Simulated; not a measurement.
**Structure search for Nd2YSe**

Level of theory: DFT PBE, scalar-relativistic, plane waves, PAW, and for the lanthanide a 4f-in-core norm-conserving potential. Settings: cutoff 660 eV, Γ-centred meshes spaced at most about 0.3 Å⁻¹, and about 0.25 Å⁻¹ or finer for metals (2π included), Gaussian smearing. No spin polarisation.

The zero of energy is the elements' standard structures at the same level; no fitted shifts are applied.

Temperature and zero-point effects are left out. The comparison covers the computed candidates alone. In P-3m1, P4/mmm at 29.9 Å³/atom, P4/mmm at 33.5 Å³/atom, P6/mmm, P4/mmm at 43.6 Å³/atom an odd number of valence electrons (the lanthanide is held trivalent, its 4f shell in the core) allows no gap without spin; another valence of the lanthanide, a larger cell or a magnetic state could open one. A magnetic state wasn't ruled out in cells without spin, among them P-3m1, P4/mmm at 29.9 Å³/atom, P4/mmm at 33.5 Å³/atom, P6/mmm, P4/mmm at 43.6 Å³/atom. The reference form of Se is held partly by dispersion forces, which this level lacks.

Invented guesses were relaxed alike, and ends that match in structure were merged. ΔE counts from the first row. Coordination counts Nd or Y atoms around Se (for each partner element, those within 1.25 times its shortest distance or 1.15 times the sum of covalent radii, where it is the nearest in units of that sum or under 1.3). The ends were matched against large subsets of the Crystallography Open Database and the Materials Project, so a missing match doesn't prove that a structure is unreported.

```csv
#,reached from,type and space group,atoms,Å³/atom,coordination,ΔE (meV/atom),gap on mesh (eV),in databases
1,LiZrSe2 type (P-3m1),P-3m1 (No. 164),4,32.5,Se 6,0,0.00,no match
2,Ce2InAg type (P4/mmm),P4/mmm (No. 123),4,29.9,Se 8,76,0.00,no match
3,random cell,P4/mmm (No. 123),4,33.5,Se 4,345,0.00,no match
4,Li2NiN type (P6/mmm),P6/mmm (No. 191),4,33.3,Se 8,457,0.00,no match
5,TiOF2 type (P4/mmm),P4/mmm (No. 123),4,43.6,Se 6,678,0.00,no match
```

The lowest: Space group P-3m1 (No. 164), trigonal, a = 3.930 Å, c = 9.727 Å. Nd is surrounded by 3 Se at 2.94 Å, 3 Y at 3.76 Å, 6 Nd at 3.93 Å and 3 Nd at 4.37 Å; Y has 6 Nd at 3.76 Å and 6 Y at 3.93 Å; Se is surrounded by 6 Nd at 2.94 Å. Its energy over the elements is −0.77 eV/atom. It lies below the elements, which doesn't yet make it stable against other compounds or structures. An observed structure of this formula, if there is one, may be missing.

```cif
data_structure
_symmetry_space_group_name_H-M 'P-3m1'
_symmetry_Int_Tables_number 164
_cell_length_a 3.9304
_cell_length_b 3.9304
_cell_length_c 9.7265
_cell_angle_alpha 90.000
_cell_angle_beta 90.000
_cell_angle_gamma 120.000
_cell_volume 130.13
loop_
_atom_site_label
_atom_site_type_symbol
_atom_site_symmetry_multiplicity
_atom_site_Wyckoff_symbol
_atom_site_fract_x
_atom_site_fract_y
_atom_site_fract_z
_atom_site_occupancy
Nd1 Nd 2 d 0.66667 0.33333 0.69219 1
Y1 Y 1 a 0.00000 0.00000 0.00000 1
Se1 Se 1 b 0.00000 0.00000 0.50000 1
```

The second: Space group P4/mmm (No. 123), tetragonal, a = 3.684 Å, c = 8.814 Å. Around Nd lie 4 Se at 3.17 Å, 5 Nd at 3.62–3.68 Å and 4 Y at 3.68 Å; around Y lie 8 Nd at 3.68 Å and 4 Y at 3.68 Å; Se is surrounded by 8 Nd at 3.17 Å and 4 Se at 3.68 Å. Counting Nd or Y atoms around Se, the first has Se 6 and the second has Se 8. Cells relaxed within their symmetry can be saddle points.

```xyz
4
Lattice="3.6842 0.0000 0.0000 0.0000 3.6842 0.0000 0.0000 0.0000 8.8136" Properties=species:S:1:pos:R:3 pbc="T T T"
Nd    0.0000    0.0000    7.0014
Nd    0.0000    0.0000    1.8122
Y     1.8421    1.8421    4.4068
Se    1.8421    1.8421    0.0000
```

Some structure types and database cells were kept out of the candidates from the start, so a known form may be missing.

The lanthanide is trivalent by construction, without f bands, f moments or other valences. The reference runs of the other elements, and any phases without the lanthanide, used 420 eV, which shifts energies against them by under 10 meV/atom. The lanthanide's reference is the lowest of its hcp, dhcp and fcc cells.
